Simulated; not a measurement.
According to DFT-PBEsol with PAW potentials, Si3N4 in the cubic phase (Fd-3m; Si on 16c, Si on 8b, N on 32e) relaxes to a = 7.744 Å. Si on 16c has 6 nearest neighbours from 1.88 Å (octahedral); Si on 8b has 4 nearest neighbours from 1.78 Å (tetrahedral). Against the elements it lies at -1.14 eV/atom, with no fitted shifts.

It is gapped at this level: 3.29 eV (indirect). The valence maximum lies on the K–Γ line, 56 % of the way from K and the conduction minimum at Γ. HSE06 on the same cell gives 4.73 eV. The hole mass is 0.35, 1.1, 5.6 mₑ (principal values).

The bulk modulus is 307 GPa. The relaxed-ion elastic constants in GPa are C11 = 535, C12 = 194, C44 = 332. The elastic constants imply a Debye temperature near 1290 K. Perturbation theory gives ε∞ = 5.31. Letting the ions move raises it to ε0 = 12.6. Born charges are Si +3.59 to +3.67, N -2.73 e. Without the LO–TO term the highest mode at Γ lies at 954 cm⁻¹.

The cell was relaxed with PBEsol under the symmetry of its start. The references are the lowest solids computed at this level, not always the standard phases (solids in place of the gases).

Potentials: the later of the program's two PAW sets.
